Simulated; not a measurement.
Polymorphs of Sc, each relaxed with plane-wave PAW r²SCAN:

A: diamond (Fd-3m)
a = b = c = 6.339 Å, α = β = γ = 90.00°

| atom | site | symmetry | x | y | z |
|---|---|---|---|---|---|
| Sc | 8b | -43m | 0.5000 | 0.5000 | 0.5000 |

B: dhcp (α-La type) (P6_3/mmc)
a = b = 3.3134 Å, c = 10.5317 Å, α = β = 90.00°, γ = 120.00°

```csv
atom,site,symmetry,x,y,z
Sc,2a,-3m.,0.0000,0.0000,0.0000
Sc,2c,-6m2,0.3333,0.6667,0.2500
```

**Question.** Order them by energy per atom at 0 K (lowest first) at the level r²SCAN.

**Answer.** B (+0 meV/atom), A (+2136 meV/atom)

Typed or built starts, not in the databases checked: A. Not the usual ambient phase: A; B. All cells were relaxed under the symmetry of their starts (and spin orders); stability against distortions was not tested throughout. Rows with no word on spin ran without spin polarisation.

Energies hold the estimated change up to a 700 eV cutoff; steps of a few meV lie near the error of the meshes.

Potentials: the earlier of the program's two PAW sets.
